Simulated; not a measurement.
Ti₂F₂N:
```yaml
crystal:
  lattice:
    - [3.03739, 0.00000, 0.00000]
    - [-1.51869, 2.63046, 0.00000]
    - [0.00000, 0.00000, 35.00000]
  atoms:
    - { symbol: F, position: [0.33333, 0.66667, 0.43449] }
    - { symbol: Ti, position: [0.66667, 0.33333, 0.46963] }
    - { symbol: N, position: [0.00000, 0.00000, 0.50000] }
    - { symbol: Ti, position: [0.33333, 0.66667, 0.53037] }
    - { symbol: F, position: [0.66667, 0.33333, 0.56551] }
```
Free-standing layer in the xy plane with vacuum along z and no interaction between images.

Relaxed with r²SCAN+D4.

Problem. Tabulate the total density of states from the unnamed program at the r²SCAN+D4 level (PAW).

Solution. States/eV per cell of 5 atoms, means over 0.25 eV bins, energy of the bin centre from the Fermi level.

| E (eV) | total |
|---|---|
| -7.85 | 9.75 |
| -7.60 | 13.85 |
| -7.35 | 1.46 |
| -7.10 | 0.00 |
| -6.85 | 0.00 |
| -6.60 | 3.61 |
| -6.35 | 3.73 |
| -6.10 | 2.68 |
| -5.85 | 8.09 |
| -5.60 | 5.31 |
| -5.35 | 0.58 |
| -5.10 | 0.00 |
| -4.85 | 0.00 |
| -4.60 | 0.00 |
| -4.35 | 0.00 |
| -4.10 | 0.00 |
| -3.85 | 0.00 |
| -3.60 | 0.00 |
| -3.35 | 0.00 |
| -3.10 | 0.00 |
| -2.85 | 0.00 |
| -2.60 | 0.00 |
| -2.35 | 0.56 |
| -2.10 | 0.96 |
| -1.85 | 1.05 |
| -1.60 | 1.17 |
| -1.35 | 1.39 |
| -1.10 | 1.58 |
| -0.85 | 0.88 |
| -0.60 | 1.82 |
| -0.35 | 1.53 |
| -0.10 | 1.22 |
| 0.15 | 1.98 |
| 0.40 | 1.71 |
| 0.65 | 1.65 |
| 0.90 | 1.81 |
| 1.15 | 2.69 |
| 1.40 | 8.15 |
| 1.65 | 10.17 |
| 1.90 | 9.20 |
| 2.15 | 3.55 |
| 2.40 | 2.84 |
| 2.65 | 1.52 |
| 2.90 | 1.18 |
| 3.15 | 2.44 |
| 3.40 | 3.70 |
| 3.65 | 3.52 |
| 3.90 | 3.00 |
| 4.15 | 3.34 |

Space group P-3m1 (M2XT2 MXene (fcc sites)-type). The layer was typed in or built on a layer type; whether it exists free-standing was not checked. The r²SCAN+D4 relaxation kept the symmetry of its start; its stability against distortions is not shown here. The workflow began spin-polarised and lost its moments. The compound may be a true metal, but semilocal functionals without U, or a wrong spin order, can also close a gap.

Potentials: the later of the program's two PAW sets.
